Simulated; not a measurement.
**How far is PAW off for CeC?**

```xyz
2
Lattice="0.0000 2.5961 2.5961 2.5961 0.0000 2.5961 2.5961 2.5961 0.0000" Properties=species:S:1:pos:R:3 pbc="T T T"
Ce    0.0000    0.0000    0.0000
C     2.5961    2.5961    2.5961
```

Atoms are numbered in the order listed.

The conventional cell has a = 5.192 Å, b = 5.192 Å, c = 5.192 Å, α = 90.00°, β = 90.00°, γ = 90.00°. Ce (atom 1) is surrounded by 6 C at 2.60 Å. C (atom 2) has 6 Ce at 2.60 Å as nearest neighbours.

Structure from Materials Project entry mp-22672 (possibly hypothetical), not relaxed further.

Semilocal functionals without a Hubbard term describe localised f shells poorly; where the shell is localised, the real material differs.

Spin–orbit coupling is left out, though it moves levels of the heavy atoms by tenths of an eV or more.

All numbers are computed: DFT, PBEsol, PAW with the program's default frozen-core files, scalar-relativistic; DFT, PBEsol, all-electron PAW with datasets made for the crystal, scalar-relativistic; DFT, PBEsol, all-electron LAPW, scalar-relativistic.

For PAW: a Γ-centred 12×12×12 k mesh, Fermi–Dirac smearing of 0.03 eV, cutoff 420 eV, no spin polarisation; the PAW files were made with PBE, and the program remakes their frozen cores for this functional. The crystal-made all-electron datasets (AE datasets) take a cutoff of 260 eV at this cell. LAPW targets a basis error of 0.25 meV/atom. The runs share mesh, smearing and spin set-up. Plane-wave (PAW) pressures include the program's estimate of the Pulay term.

Stress and pressure are positive in compression.

Levels count from the Fermi level.

```
                      quantity     PAW  AE datasets    LAPW
                pressure (GPa)   -4.47        -4.47   -4.47
highest filled level at Γ (eV)  -0.604       -0.606  -0.606
  lowest empty level at Γ (eV)       ?        0.295   0.295
highest filled level at X (eV)  -0.250       -0.249  -0.249
  lowest empty level at X (eV)   0.590        0.593   0.593
highest filled level at K (eV)  -0.790       -0.792  -0.792
  lowest empty level at K (eV)   0.095        0.097   0.097
```

(1) What belongs in the row "lowest empty level at Γ (eV)", column "PAW"?

Answers

(1) 0.287.

Timing: 3 timed runs behind this (inputs of 2 atoms) took 19 to 56 s of wall time each, on one thread (processor not recorded). The program was a development build.
